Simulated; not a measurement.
TeO2:
```xyz
12
Lattice="4.4344 0.0000 0.0000 0.0000 4.8838 0.0000 0.0000 0.0000 8.7817" Properties=species:S:1:pos:R:3 pbc="T T T"
Te     1.6914     0.1580     5.2909
Te     0.5258     4.7258     0.9001
Te     3.9086     2.2839     3.4908
Te     2.7430     2.5999     7.8816
O      3.4319     0.6994     4.7409
O      3.2197     4.1844     0.3501
O      1.2147     1.7425     4.0408
O      1.0025     3.1413     8.4316
O      0.7569     3.6785     2.4157
O      1.4603     1.2053     6.8065
O      2.9741     3.6472     6.3660
O      3.6775     1.2366     1.9752
```

Cartesian axes are those of the cell as given.

Q: Give the high-frequency dielectric tensor and the Born effective charge tensors of the independent atoms from DFPT, the unnamed program at the r²SCAN level (PAW).

A: 
ε∞:
```
4.43  0.00  0.00
0.00  4.37  0.00
0.00  0.00  4.85
```
Z* of atom 1 (Te), rows: field, columns: displacement, in e:
```
 4.28  -1.13   0.68
-1.11   4.26  -0.54
 0.15  -1.56   4.90
```
Z* of atom 5 (O), rows: field, columns: displacement, in e:
```
-2.97  -0.97   0.77
-0.22  -1.84   0.50
 1.03   1.60  -1.97
```
Z* of atom 9 (O), rows: field, columns: displacement, in e:
```
-1.31  -0.20   0.14
-0.73  -2.42   1.35
 0.62   1.49  -2.94
```

Static charges for comparison (Bader): Te1 +2.45, O5 -1.22, O9 -1.22 e. Born charges measure polarisation by displacement and can exceed these by far.

Space group P2_12_12_1. The first step of the workflow began from a Materials Project structure, measured or hypothetical; the Crystallography Open Database files this formula in space group No. 19, but the cells were not matched. Whether it is the stable phase at ambient conditions was not checked. The r²SCAN relaxation kept the symmetry of its start; its stability against distortions is not shown here. Spin–orbit coupling is left out wherever it is not named.

Potentials: the earlier of the program's two PAW sets.
